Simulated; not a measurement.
Input:

Input:
```yaml
crystal:
  lattice:
    - [2.0960096986, 1.2101317637, 10.3552235347]
    - [-2.0960096986, 1.2101317637, 10.3552235347]
    - [0.0, -2.4202635274, 10.3552235347]
  atoms:
    - { symbol: Bi, position: [0.396091435, 0.396091435, 0.396091435] }
    - { symbol: Bi, position: [0.603908565, 0.603908565, 0.603908565] }
    - { symbol: Se, position: [0.0, 0.0, 0.0] }
    - { symbol: Se, position: [0.220322345, 0.220322345, 0.220322345] }
    - { symbol: Se, position: [0.779677655, 0.779677655, 0.779677655] }
kpoints:
  mp_grid: { grid: [8, 8, 8] }
basis: { xc_grid: 2 }
hamiltonian:
  xc: pbe
  pseudopotentials: { kind: paw }
scf:
  occupations: { method: gaussian, width: 0.01 }
relax:
  f_tol: 0.01
  max_steps: 60
  cell: { stress_tol: 0.008 }
output: { eigenvalues: true }
```

Output (shortened):

```
basis.fft_grid_basis auto: the FFT boxes are laid along the combinations [[1, 0, -1], [0, 1, -1], [0, 0, 1]] of the cell's own vectors, 4.192, 4.192 and 10.634 …
Pseudopotential: Bi, paw, valence charge 15
Pseudopotential: Se, paw, valence charge 16
Functional definition: PBE
Crystal: 5 atoms, lattice volume = 157.593 Å³
Basis set: ecut = 420 eV, 3047 PW (Γ), FFT grids on a1−a3, a2−a3, a3, exchange–correlation on 60×60×144 points (8 copies of the dense FFT grid, shifted against one another)
Bands: 47, of which v1, the nominal top of the filled ones, is band 39 counted from 1 (38 counted from 0)
Symmetry: 12 space group operations
Space group: R-3m (ITA 166), of the structure as read, at distance tolerance 5.4e-5 Å
k-points: 65 of 512
SCF 1 converged in 7 iterations: F = -41202.293043 eV  dr2 = 6.34e-8
relax step   1: F+E_penalty+E_count = -41202.29304295 eV  Δ(F+E_penalty+E_count) = +0.000e0 eV  max|allowed force component| = 6.832e-3 eV/Å  Δτ_max = 0.0000 Å  P = +0.004 GPa  Ω = 157.593 Å³  (7 SCF iters, dr2 threshold 1.00e-7 eV, accepted)
Crystal: 5 atoms, lattice volume = 157.673 Å³
SCF 2 converged in 6 iterations: F = -41202.293078 eV  dr2 = 2.71e-9
relax step   2: F+E_penalty+E_count = -41202.29307843 eV  Δ(F+E_penalty+E_count) = -3.548e-5 eV  max|allowed force component| = 8.726e-3 eV/Å  Δτ_max = 0.0032 Å  P = +0.008 GPa  Ω = 157.673 Å³  energy of the carried Pulay correction = -1.009e-5 eV  (6 SCF …
Crystal: 5 atoms, lattice volume = 157.959 Å³
SCF 3 converged in 7 iterations: F = -41202.293102 eV  dr2 = 1.14e-9
relax step   3: F+E_penalty+E_count = -41202.29310156 eV  Δ(F+E_penalty+E_count) = -2.313e-5 eV  max|allowed force component| = 8.445e-3 eV/Å  Δτ_max = 0.0069 Å  P = +0.011 GPa  Ω = 157.959 Å³  energy of the carried Pulay correction = -4.598e-5 eV  (7 SCF …
Crystal: 5 atoms, lattice volume = 158.753 Å³
Basis set: ecut = 420 eV, 3059 PW (Γ), FFT grids on a1−a3, a2−a3, a3, exchange–correlation on 60×60×144 points (8 copies of the dense FFT grid, shifted against one another)
SCF 4 converged in 8 iterations: F = -41202.293082 eV  dr2 = 7.72e-10
relax step   4: F+E_penalty+E_count = -41202.29308153 eV  Δ(F+E_penalty+E_count) = +2.003e-5 eV  max|allowed force component| = 1.366e-3 eV/Å  Δτ_max = 0.0172 Å  P = +0.002 GPa  Ω = 158.753 Å³  energy of the carried Pulay correction = -1.455e-4 eV  (8 SCF …
Crystal: 5 atoms, lattice volume = 158.871 Å³
SCF 5 converged in 10 iterations: F = -41202.293069 eV  dr2 = 5.02e-13
relax step   5: F+E_penalty+E_count = -41202.29306890 eV  Δ(F+E_penalty+E_count) = +1.262e-5 eV  max|allowed force component| = 5.597e-4 eV/Å  Δτ_max = 0.0028 Å  P = +0.001 GPa  Ω = 158.871 Å³  energy of the carried Pulay correction = -1.601e-4 eV  (10 SCF iters, accepted)
Crystal: 5 atoms, lattice volume = 158.871 Å³
SCF 6 converged in 8 iterations: F = -41202.293223 eV  dr2 = 9.60e-13
relax step   6: F+E_penalty+E_count = -41202.29322293 eV  Δ(F+E_penalty+E_count) = -1.540e-4 eV  max|allowed force component| = 5.448e-4 eV/Å  Δτ_max = 0.0000 Å  P = +0.001 GPa  Ω = 158.871 Å³  stress off target by 3.93e-3 GPa  SCF on the basis re-selected at …
SCF converged after 8 iterations
Free energy (F): -41202.293223 eV
Harris-Foulkes:  -41202.293223 eV  (|F-HF|=1.46e-11)
Internal energy: -41202.293223 eV  (E = F + TS)
E sigma→0 (E₀):  -41202.293223 eV
Fermi energy:    7.363757 eV
--- Per-component energies (eV) ---
  E_band       = -1455.639192
  E_kinetic    = 954.872428
  E_local      = -11552.484278  (includes V_loc(G=0)·N_el)
  E_nonlocal   = -663.331037
  E_hartree    = 5151.553778
  E_xc         = -615.438368
  E_vxc        = -582.712021  (∫ρ·V_xc dr)
  E_paw        = -27059.312061  (= ΣΔE_a)
  E_vpaw       = 84.910808  (= ΣTr[D̂ρ^β])
  E_aug_tail   = -0.002596  (compensation charges beyond the density's cutoff)
  E_ewald      = -7418.151087
  E_smearing   =  0.000000  (= −TS)
  E_closure    =  0.000000  (closes the sum)
  Σ components = -41202.293223   (vs F -41202.293223, Δ=0.00e0)
--- Forces (eV/Å), atoms counted from 1 ---
  atom   1  Bi     0.00000000     0.00000000     0.00024700
  atom   2  Bi     0.00000000     0.00000000    -0.00024700
  atom   3  Se     0.00000000     0.00000000     0.00000000
  atom   4  Se     0.00000000     0.00000000    -0.00054479
  atom   5  Se     0.00000000     0.00000000     0.00054479
  max |Σ_I F_I| component: 9.25e-18 eV/Å
--- Stress (GPa, compression-positive) ---
       -0.000852       0.000000       0.000000
        0.000000      -0.000852       0.000000
        0.000000       0.000000       0.003925
  P = ⅓ Tr σ = 0.0007 GPa (0.007 kbar)
--- Band table (eV; the first three rows and the last of 65) ---
  k-point 0: bands = ["-39.7743", "-39.7743", "-39.7743", "-39.7743", "-39.7611", "-39.7611", "-39.7610", "-39.7610", "-39.7556", "-39.7556", "-39.6905", "-39.6821", "-39.6821", "-39.6521", "-39.6521", "-15.6426", "-15.6426", "-15.6413", "-15.6413", …
  k-point 1: bands = ["-39.7743", "-39.7743", "-39.7743", "-39.7743", "-39.7611", "-39.7611", "-39.7610", "-39.7610", "-39.7556", "-39.7556", "-39.6904", "-39.6821", "-39.6821", "-39.6521", "-39.6521", "-15.6443", "-15.6426", "-15.6394", "-15.6380", …
  k-point 2: bands = ["-39.7743", "-39.7743", "-39.7742", "-39.7742", "-39.7611", "-39.7611", "-39.7610", "-39.7610", "-39.7555", "-39.7555", "-39.6904", "-39.6822", "-39.6821", "-39.6521", "-39.6520", "-15.6494", "-15.6469", "-15.6326", "-15.6323", …
  k-point 64: bands = ["-39.7743", "-39.7743", "-39.7743", "-39.7743", "-39.7611", "-39.7611", "-39.7610", "-39.7610", "-39.7556", "-39.7556", "-39.6905", "-39.6821", "-39.6821", "-39.6521", "-39.6521", "-15.6426", "-15.6426", "-15.6413", "-15.6413", …
--- Relaxed structure (5 steps of the walk, 5 accepted, 1 SCFs on fresh bases) ---
  F+E_penalty+E_count = -41202.29322293 eV   max|allowed force component| = 5.448e-4 eV/Å   (the final SCF, on the basis selected at the relaxed cell)
  cell:  # Å, volume = 158.8709 Å³
    - [2.0948466779155814, 1.209460293405554, 10.450792882587509]
    - [-2.0948466779155814, 1.209460293405554, 10.450792882587509]
    - [0.0, -2.418920586811108, 10.450792882587509]
  atoms:
    - { symbol: Bi, position: [0.3955472854854655, 0.3955472854854655, 0.3955472854854655] }
    - { symbol: Bi, position: [0.6044527145145346, 0.6044527145145346, 0.6044527145145346] }
    - { symbol: Se, position: [0.0, 0.0, 0.0] }
    - { symbol: Se, position: [0.22127301381082884, 0.22127301381082884, 0.22127301381082884] }
    - { symbol: Se, position: [0.7787269861891711, 0.7787269861891711, 0.7787269861891711] }
```

Cost: about 3 core-minutes (a rough figure) on shared cores.

The PBE relaxation kept the symmetry of its start. A crystal of weakly bound layers computed without a dispersion correction: the cell and the soft elastic constants depend strongly on that. Spin–orbit coupling is left out wherever it is not named.

Potentials: the later of the program's two PAW sets.

The program is a plane-wave DFT code.
